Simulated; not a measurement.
CuRhO₂:
```cif
data_Cu3O6Rh3
_chemical_formula_sum 'Cu3 Rh3 O6'
_space_group_name_H-M_alt 'R-3m :H'
_space_group_IT_number 166
_space_group_name_Hall '-R 3 2"'
_cell_length_a 3.12240
_cell_length_b 3.12240
_cell_length_c 17.11497
_cell_angle_alpha 90.000
_cell_angle_beta 90.000
_cell_angle_gamma 120.000
loop_
_atom_site_label
_atom_site_type_symbol
_atom_site_symmetry_multiplicity
_atom_site_Wyckoff_symbol
_atom_site_fract_x
_atom_site_fract_y
_atom_site_fract_z
_atom_site_occupancy
Cu1 Cu 3 a 0.00000 0.00000 0.00000 1
Rh1 Rh 3 b 0.00000 0.00000 0.50000 1
O1 O 6 c 0.00000 0.00000 0.10787 1
```
(The calculation used a cell of 4 atoms; values per cell refer to that cell.)

Relaxed with PBE.

**Question.** Which orbitals make up the states near the band edges at the PBE level (PAW)?

**Answer.** Top 1 eV of the valence band: Rh 4d 62 %, O 2p 16 %, Cu 3d 15 %. Bottom 1 eV of the conduction band: Rh 4d 51 %, O 2p 19 %, O 2s 10 %, Cu 4s 8 %, Cu 3d 6 %, outside the projected shells 6 %. Projections are on Löwdin-orthogonalised atomic valence shells; empty p or d shells of many metals are not among them.

**Question.** Tabulate the density of states.

**Answer.** States/eV per cell of 4 atoms, in 0.25 eV bins, energy from the valence-band maximum.

```
E (eV)  total  O 2p  Cu 3d  Rh 4d
------  -----  ----  -----  -----
-7.85    0.22  0.13   0.01   0.04
-7.60    0.62  0.38   0.04   0.12
-7.35    2.57  1.61   0.17   0.57
-7.10    3.01  1.93   0.17   0.67
-6.85    2.26  1.48   0.12   0.55
-6.60    3.80  2.53   0.19   0.92
-6.35    5.49  3.60   0.31   1.37
-6.10    4.75  2.90   0.26   1.48
-5.85    1.87  1.22   0.08   0.50
-5.60    3.09  2.28   0.15   0.48
-5.35    3.03  2.20   0.12   0.54
-5.10    1.91  1.38   0.11   0.30
-4.85    1.94  1.42   0.18   0.24
-4.60    2.98  2.24   0.36   0.27
-4.35    5.22  4.11   0.62   0.34
-4.10    2.96  2.35   0.31   0.23
-3.85    1.53  1.19   0.21   0.10
-3.60    0.63  0.49   0.09   0.04
-3.35    0.30  0.11   0.11   0.01
-3.10    0.58  0.09   0.30   0.03
-2.85    0.67  0.05   0.38   0.06
-2.60    1.82  0.09   1.22   0.27
-2.35    2.95  0.10   2.38   0.24
-2.10    4.45  0.09   3.76   0.51
-1.85   11.84  0.33   9.35   1.97
-1.60   11.44  0.61   9.22   1.48
-1.35    5.98  0.42   3.73   1.68
-1.10    4.08  0.54   1.28   2.11
-0.85    6.14  0.75   1.03   4.14
-0.60    6.76  1.06   0.86   4.45
-0.35    5.75  1.18   0.83   3.32
-0.10    1.36  0.30   0.39   0.54
0.15     0.00  0.00   0.00   0.00
0.40     0.00  0.00   0.00   0.00
0.65     0.06  0.00   0.01   0.03
0.90     0.52  0.06   0.04   0.26
1.15     1.11  0.19   0.08   0.55
1.40     1.62  0.33   0.09   0.82
1.65     2.79  0.67   0.10   1.52
1.90     2.93  0.87   0.09   1.63
2.15     2.94  1.03   0.13   1.46
2.40     3.20  1.29   0.09   1.66
2.65     1.25  0.52   0.06   0.58
2.90     0.61  0.18   0.08   0.10
3.15     1.43  0.28   0.11   0.14
3.40     1.75  0.38   0.13   0.19
3.65     2.30  0.54   0.17   0.28
3.90     0.90  0.18   0.05   0.09
4.15     0.31  0.02   0.00   0.02
4.40     0.19  0.01   0.00   0.01
4.65     0.10  0.00   0.00   0.00
4.90     0.02  0.00   0.00   0.00
5.15     0.04  0.00   0.00   0.00
5.40     0.10  0.01   0.00   0.00
```

The first step of the workflow began from a Materials Project structure, measured or hypothetical; the Crystallography Open Database files this formula in space group No. 166, but the cells were not matched. Its standing as an ambient phase is unchecked. The cell was relaxed with PBE under the symmetry of its start; whether a distortion lowers the energy is not shown. No spin polarisation was allowed. No Hubbard U is applied. Spin–orbit coupling is left out wherever it is not named.

Potentials: the later of the program's two PAW sets.
